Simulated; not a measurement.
Input:

Input:
```yaml
crystal:
  lattice:
    - [4.6219057213, 0.0, 0.0]
    - [-2.3109528607, 4.0026877686, 0.0]
    - [0.0, 0.0, 2.5344558348]
  atoms:
    - { symbol: Mo, position: [0.0, 0.0, 0.0] }
    - { symbol: Mo, position: [0.6666666667, 0.3333333333, 0.5] }
    - { symbol: Mo, position: [0.3333333333, 0.6666666667, 0.5] }
kpoints:
  mp_grid: { grid: [10, 10, 16] }
hamiltonian:
  xc: pbesol
  pseudopotentials: { paw: { folder: ./paw }, kind: paw }
scf:
  occupations: { method: fermi_dirac, width: 0.1 }
phonons:
  method: dfpt
  response_accuracy: low
  eigenvectors: true
  rigid_motions: translations
```

Output (shortened):

```
Pseudopotential: Mo, paw, valence charge 14
Functional definition: PBEsol
Crystal: 3 atoms, lattice volume = 46.888 Å³
Basis set: ecut = 420 eV, 915 PW (Γ), exchange–correlation on 64×64×36 points (8 copies of the dense FFT grid, shifted against one another)
Bands: 26, of which v1, the nominal top of the filled ones, is band 21 counted from 1 (20 counted from 0)
Symmetry: 24 space group operations
k-points: 279 of 1600 (irreducible under 4 space group operations, time reversal used)
SCF iter   1: F=—  HF=-14693.192376 eV  |F-HF|=—  |Δ(HF+E_count)|=         —  Δρ=1.02e-1  dr2=4.95e0  ethr=3.10e-3  ⟨swp⟩=5.1  Hψ=28152  notcnv=0
preconditioner: auto → none
SCF iter   2: F=—  HF=-14691.862174 eV  |F-HF|=—  |Δ(HF+E_count)|=    1.33e0  Δρ=5.76e-2  dr2=1.51e0  ethr=3.10e-3  ⟨swp⟩=2.7  Hψ=15161  notcnv=0
SCF iter   3: F=—  HF=-14691.332307 eV  |F-HF|=—  |Δ(HF+E_count)|=   5.30e-1  Δρ=3.56e-3  dr2=3.49e-3  ethr=3.10e-3  ⟨swp⟩=3.0  Hψ=14437  notcnv=0
SCF iter   4: F=—  HF=-14691.334356 eV  |F-HF|=—  |Δ(HF+E_count)|=   2.05e-3  Δρ=9.68e-4  dr2=5.34e-4  ethr=8.31e-6  ⟨swp⟩=2.5  Hψ=15009  notcnv=0
SCF iter   5: F=—  HF=-14691.334265 eV  |F-HF|=—  |Δ(HF+E_count)|=   9.11e-5  Δρ=1.86e-4  dr2=1.58e-5  ethr=1.27e-6  ⟨swp⟩=2.4  Hψ=11668  notcnv=0
SCF iter   6: F=—  HF=-14691.334263 eV  |F-HF|=—  |Δ(HF+E_count)|=   1.55e-6  Δρ=2.96e-5  dr2=1.92e-7  ethr=3.76e-8  ⟨swp⟩=2.4  Hψ=12102  notcnv=0
SCF iter   7: F=—  HF=-14691.334263 eV  |F-HF|=—  |Δ(HF+E_count)|=   5.09e-7  Δρ=4.04e-6  dr2=5.40e-9  ethr=4.57e-10  ⟨swp⟩=2.3  Hψ=12955  notcnv=0
SCF iter   8: F=—  HF=-14691.334263 eV  |F-HF|=—  |Δ(HF+E_count)|=   2.31e-9  Δρ=9.29e-7  dr2=3.01e-10  ethr=1.29e-11  ⟨swp⟩=2.0  Hψ=12495  notcnv=0
SCF iter   9: F=-14691.334263 eV  HF=-14691.334263 eV  |F-HF|=1.82e-12  |Δ(HF+E_count)|=  1.15e-10  Δρ=9.23e-8  dr2=2.76e-12  ethr=1.00e-12  ⟨swp⟩=3.6  Hψ=34287  notcnv=0
the search or the solves at the SCF's close seem to have found levels that the self-consistency loop had missed (the run counts 2) …
SCF 1 converged in 9 iterations: F = -14691.334263 eV  dr2 = 2.76e-12
DFPT response loops at Γ: preconditioner auto → Kerker (q_TF=auto, 2.679 Å⁻¹) (partly filled bands, converged f_vac=0.000) …
SCF converged after 9 iterations
Free energy (F): -14691.334263 eV
Harris-Foulkes:  -14691.334263 eV  (|F-HF|=1.82e-12)
Internal energy: -14691.213783 eV  (E = F + TS)
E sigma→0 (E₀):  -14691.274023 eV
Entropy (-TS):   -0.120480 eV (-40.160 meV/atom)
Fermi energy:    20.743846 eV
--- Per-component energies (eV) ---
  E_band       = -166.904182
  E_kinetic    = 1270.212589
  E_local      = -2347.536434  (includes V_loc(G=0)·N_el)
  E_nonlocal   = 452.731606
  E_hartree    = 800.072276
  E_xc         = -526.029321
  E_vxc        = -658.195129  (∫ρ·V_xc dr)
  E_paw        = -9463.921382  (= ΣΔE_a)
  E_vpaw       = -484.261584  (= ΣTr[D̂ρ^β])
  E_aug_tail   = 0.000144  (compensation charges beyond the density's cutoff)
  E_ewald      = -4877.371161
  E_core_change = 0.627900  (= ΣΔE_core)
  E_smearing   = -0.120480  (= −TS)
  E_closure    = 0.000000  (closes the sum)
  Σ components = -14691.334263   (vs F -14691.334263, Δ=0.00e0)
  [band-id]    e_kinetic+e_local+e_nonlocal+2·e_hartree+e_vxc+e_vpaw+e_augmentation_tail = -166.904255   (vs E_band -166.904182, Δ=-7.32e-5)
--- Band table (eV; the first three rows and the last of 279) ---
  k-point 0: bands = ["-40.2070", "-39.9981", "-39.8372", "-14.4525", "-14.4525", "-14.3838", "-14.3838", "-13.4878", "-13.4878", "-13.4228", "-13.1958", "-13.1113", "13.7120", "15.9700", "17.8578", "18.2852", "18.5283", "18.5283", "18.5926", "18.5926", …
  k-point 1: bands = ["-40.1959", "-39.9901", "-39.8279", "-14.4432", "-14.4432", "-14.3707", "-14.3707", "-13.4943", "-13.4855", "-13.4855", "-13.2722", "-13.1816", "13.8436", "16.1687", "18.1021", "18.4350", "18.4350", "18.4767", "18.5295", "18.5295", …
  k-point 2: bands = ["-40.1642", "-39.9674", "-39.8014", "-14.4165", "-14.4165", "-14.3330", "-14.3330", "-13.6946", "-13.4865", "-13.4794", "-13.4794", "-13.3790", "14.2141", "16.7324", "18.1490", "18.1490", "18.3377", "18.3377", "18.8162", "19.0549", …
  k-point 278: bands = ["-39.8907", "-39.7309", "-39.6596", "-15.1810", "-15.0389", "-14.9184", "-14.2216", "-13.9755", "-13.9747", "-13.9334", "-13.6790", "-13.3788", "15.5422", "16.4346", "16.9979", "17.0969", "17.7264", "18.7587", "19.5286", "19.7304", …
--- Phonons (Γ-DFPT): 4 representative perturbations + reference, on 279 of 1600 k-points (Σ response iterations 8) ---
  ASR residual: 1.252e-3 → 0.000e0 eV/Å²; symmetrization residual: 5.127e-5 eV/Å²
  ASR residual per site (eV/Å²): 1.25e-3 1.05e-3 1.05e-3
  Γ frequencies (cm⁻¹): -203.97 -83.87 0.00 0.00 0.00 193.42 193.42 203.09 203.09
  non-analytic LO–TO correction: not included (Born effective charges unavailable; polar crystals: no LO–TO splitting at Γ)
```

Cost: about 3 core-minutes (a rough figure) on shared cores.

Space group P6/mmm. The start of the workflow was typed in or built on a structure type; neither database checked (COD, Materials Project) lists it. It is not the phase usual at ambient conditions (space group No. 229). Symmetry was held in the PBEsol relaxation. At this level the phase is dynamically unstable (imaginary phonons). No spin polarisation was allowed. As this level gives no gap, phonon frequencies hold no LO–TO term and depend on the k-mesh and smearing (Fermi–Dirac, 0.1 eV here). Spin–orbit coupling is left out wherever it is not named.

Potentials: the earlier of the program's two PAW sets. The files were generated under PBE; for other functionals the program regenerates the frozen cores, and for LDA and PBEsol the local potential too.

The program is a plane-wave DFT code.
